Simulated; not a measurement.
A plane-wave DFT run (scalar-relativistic PAW potentials unless the input names others): input and command.

```yaml
crystal:
  lattice:
    - [3.863548, 0.0, 0.0]
    - [0.0, 3.863548, 0.0]
    - [0.0, 0.0, 3.863548]
  atoms:
    - { symbol: Cr, position: [0.0, 0.0, 0.0], spin: 3.0 }
    - { symbol: Re, position: [0.0, 0.5, 0.5] }
    - { symbol: Re, position: [0.5, 0.0, 0.5] }
    - { symbol: Re, position: [0.5, 0.5, 0.0] }
basis:
  ecutwfc: 420
kpoints:
  mp_grid: { grid: [12, 12, 12] }
hamiltonian:
  xc: pbesol
scf:
  occupations: { method: fermi_dirac, width: 2.0 }
  max_iter: 100
output:
  forces: true
  eigenvalues: true
  stress: true
magnetization:
  spin_polarized: true
```

```bash
dft run input.yaml --threads 1 --pin off --max-ram 2560MiB --backend cpu --events-out ev --progress --plain --runs-dir out
```

Abridged log:
```
Basis set: ecut = 420 eV, 1141 PW (Γ), exchange–correlation on 54×54×54 points (8 copies of the dense FFT grid, shifted against one another)
Bands: 70, of which v1, the nominal top of the filled ones, is band 30 counted from 1 (29 counted from 0)
Symmetry: 48 space group operations
k-points: 84 of 1728
SCF iter   1: F=—  HF=-35588.337392 eV  |F-HF|=—  |Δ(HF+E_count)|=         —  Δρ=1.50e-1 (↑1.50e-1 ↓5.20e-2) dr2=7.93e0  dr2_m=5.18e0  M=0.315 μB ∫|m|=0.322 μB  β_m=0.30  ethr=3.10e-3  ⟨swp⟩=6.8  Hψ=51550  notcnv=0
Mixer restart at iter 1: flushing history
spin=Collinear: Kerker preconditioning applied to the charge; magnetization (m = ρ↑ − ρ↓) channel mixes plain (no charge-response kernel on spin).
SCF iter   2: F=—  HF=-35586.721523 eV  |F-HF|=—  |Δ(HF+E_count)|=    1.62e0  Δρ=9.25e-2 (↑9.25e-2 ↓5.09e-2) dr2=2.04e0  dr2_m=2.60e0  M=0.264 μB ∫|m|=0.270 μB  β_m=0.54  ethr=3.10e-3  ⟨swp⟩=2.0  Hψ=16656  notcnv=0
SCF iter   3: F=—  HF=-35585.736350 eV  |F-HF|=—  |Δ(HF+E_count)|=   9.85e-1  Δρ=1.99e-2 (↑1.99e-2 ↓1.78e-2) dr2=6.09e-2  dr2_m=1.73e-1  M=0.092 μB ∫|m|=0.097 μB  β_m=0.64  ethr=3.10e-3  ⟨swp⟩=1.0  Hψ=11782  notcnv=0
SCF iter   4: F=—  HF=-35585.753513 eV  |F-HF|=—  |Δ(HF+E_count)|=   1.72e-2  Δρ=5.95e-3 (↑4.20e-3 ↓5.95e-3) dr2=7.23e-2  dr2_m=4.95e-4  M=0.012 μB ∫|m|=0.015 μB  β_m=0.82  ethr=1.03e-4  ⟨swp⟩=2.1  Hψ=16504  notcnv=0
SCF iter   5: F=—  HF=-35585.763082 eV  |F-HF|=—  |Δ(HF+E_count)|=   9.57e-3  Δρ=8.33e-4 (↑7.20e-4 ↓8.33e-4) dr2=9.97e-4  dr2_m=1.35e-5  M=-0.001 μB ∫|m|=0.001 μB  β_m=0.87  ethr=1.03e-4  ⟨swp⟩=1.6  Hψ=12903  notcnv=0
SCF iter   6: F=—  HF=-35585.765705 eV  |F-HF|=—  |Δ(HF+E_count)|=   2.62e-3  Δρ=2.45e-4 (↑2.45e-4 ↓1.87e-4) dr2=2.48e-5  dr2_m=1.75e-5  M=0.001 μB ∫|m|=0.002 μB  β_m=0.93  ethr=1.69e-6  ⟨swp⟩=2.0  Hψ=18491  notcnv=0
SCF iter   7: F=—  HF=-35585.765744 eV  |F-HF|=—  |Δ(HF+E_count)|=   3.89e-5  Δρ=2.77e-5 (↑2.77e-5 ↓2.03e-5) dr2=5.66e-7  dr2_m=1.69e-7  M=0.000 μB ∫|m|=0.000 μB  β_m=0.97  ethr=4.20e-8  ⟨swp⟩=2.0  Hψ=17379  notcnv=0
SCF iter   8: F=—  HF=-35585.765744 eV  |F-HF|=—  |Δ(HF+E_count)|=   1.12e-7  Δρ=3.38e-6 (↑3.38e-6 ↓3.33e-6) dr2=2.37e-8  dr2_m=5.28e-10  M= 0.000 μB ∫|m|=0.000 μB  β_m=0.98  ethr=9.59e-10  ⟨swp⟩=2.3  Hψ=18045  notcnv=0
SCF iter   9: F=—  HF=-35585.765744 eV  |F-HF|=—  |Δ(HF+E_count)|=   4.08e-9  Δρ=1.97e-6 (↑9.45e-7 ↓1.97e-6) dr2=5.69e-9  dr2_m=2.11e-10  M= 0.000 μB ∫|m|=0.000 μB  β_m=0.99  ethr=4.01e-11  ⟨swp⟩=2.8  Hψ=31264  notcnv=0
SCF iter  10: F=-35585.765744 eV  HF=-35585.765744 eV  |F-HF|=8.79e-9  |Δ(HF+E_count)|=  1.75e-10  Δρ=1.77e-6 (↑1.77e-6 ↓1.55e-6) dr2=9.09e-9  dr2_m=7.16e-12  M= 0.000 μB ∫|m|=0.000 μB  β_m=0.95  ethr=9.64e-12  ⟨swp⟩=2.0  Hψ=18393  notcnv=0
SCF iter  11: F=-35585.765744 eV  HF=-35585.765744 eV  |F-HF|=1.04e-9  |Δ(HF+E_count)|=  6.84e-10  Δρ=6.14e-7 (↑6.14e-7 ↓5.25e-7) dr2=1.09e-9  dr2_m=1.12e-12  M= 0.000 μB ∫|m|=0.000 μB  ethr=9.64e-12  ⟨swp⟩=1.0  Hψ=24192  notcnv=0
SCF 1 converged in 11 iterations: F = -35585.765744 eV  dr2 = 1.09e-9
WARN: the starting moments were not kept: the SCF closed with an absolute magnetisation of 1.3e-6 μB, where they sum to 3 μB in size (1 site). That is at most 0.1 of that sum. Measured as dr2_m measures the in/out step, that magnetisation stands 8.3e-13 eV from none, at or under the dr2_threshold of 1.0e-7 eV: it is no larger than a step whose dr2_m would equal this threshold. The system may hold no moment; this SCF shows only that its start led to no more than that. To try another start: raise the starting moments (crystal.atoms[].spin, magnetization.per_species, magnetization.initial_magneti ...
SCF converged after 11 iterations
an eigenvalue changed by more than its tolerance at an iteration that met the thresholds in force, so the SCF went on 1 time: the last check found none over its tolerance
Magnetization:  0.0000 μB (29.5000 up, 29.5000 down)
Absolute magnetization: 0.0000 μB (∫|ρ↑−ρ↓|, with the PAW one-centre terms)
Spin contamination: 0.0000 ħ² per cell (⟨S²⟩ above its minimum at these occupations)
Per-site moments (μB) at R_I (Å): [(-9.18073741e-7, 1.12692565), (9.39033776e-8, 1.12692565), (9.39033778e-8, 1.12692565), (9.39033774e-8, 1.12692565)]
Free energy (F): -35585.765744 eV
Harris-Foulkes:  -35585.765744 eV  (|F-HF|=1.04e-9)
Internal energy: -35541.163566 eV  (E = F + TS)
E sigma→0 (E₀):  -35563.464655 eV
Entropy (-TS):   -44.602178 eV (-11150.544 meV/atom)
Fermi energy:    22.734447 eV
--- Forces (eV/Å), atoms counted from 1 ---
  atom   1  Cr     0.00000000     0.00000000     0.00000000
  atom   2  Re     0.00000000     0.00000000     0.00000000
  atom   3  Re     0.00000000     0.00000000     0.00000000
  atom   4  Re     0.00000000     0.00000000     0.00000000
--- Stress (GPa, compression-positive) ---
       55.051062       0.000000       0.000000
        0.000000      55.051062       0.000000
        0.000000       0.000000      55.051062
  P = ⅓ Tr σ = 55.0511 GPa (550.511 kbar)
```

What should be changed?

The fault is a smearing of electronvolts (scf.occupations: {"method": "gaussian", "width": 0.1} → {"method": "fermi_dirac", "width": 2.0}, the first being the value of the sound run). Setting it back cures it. The run converged all the same, with an energy at zero smearing 796 meV/atom below the reference's, pressure 55.05 GPa, largest force 0.000 eV/Å, no gap on the mesh, so convergence alone doesn't show that an input is right. A reference run from the same start on usual settings converged with pressure -12.19 GPa, largest force 0.000 eV/Å, no gap on the mesh.

Of two timed runs behind this (inputs of 4 atoms), the shorter needed 28 s of wall time and the longer 34 s, on one thread (processor not recorded). Of these: PBEsol single point, 34 s. The program was a development build.
